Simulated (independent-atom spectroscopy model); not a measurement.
Simulated: specular X-ray reflectivity by Parratt recursion with Névot-Croce roughness and Henke factors; no beam divergence or background; θ is the grazing angle of incidence, not 2θ. Photon energy 8047.8 eV (λ = 1.5406 Å).

Q: A film of PbS lies on SiC (density 3.21 g/cm³, roughness 0.13 nm). What thickness, density and surface roughness give this curve?

(θ (°), log₁₀ R): (0.080, -0.02), (0.110, -0.03), (0.140, -0.04), (0.170, -0.05), (0.200, -0.07), (0.230, -0.09), (0.260, -0.11), (0.290, -0.16), (0.320, -0.28), (0.350, -0.69), (0.380, -0.90), (0.410, -1.37), (0.440, -1.30), (0.470, -1.69), (0.500, -1.86), (0.530, -1.74), (0.560, -2.16), (0.590, -2.34), (0.620, -2.11), (0.650, -2.39), (0.680, -2.87), (0.710, -2.50), (0.740, -2.55), (0.770, -3.13), (0.800, -3.03), (0.830, -2.77), (0.860, -3.06), (0.890, -3.73), (0.920, -3.17), (0.950, -3.10), (0.980, -3.65), (1.010, -3.92), (1.040, -3.36), (1.070, -3.47), (1.100, -4.33), (1.130, -3.99), (1.160, -3.60), (1.190, -3.86), (1.220, -5.21), (1.250, -4.08)

A: The curve was made with thickness 37.6 nm, density 6.57 g/cm³ and roughness 0.77 nm. In a fit the fringe spacing fixes the thickness, the fringe contrast, and the critical angle where the film's is the higher one, the density, and the decay at high angle the roughness. Three successive clear minima on this grid, from 1.01° to 1.22°, give λ/(2Δsin θ) ≈ 42 nm without a refraction correction.
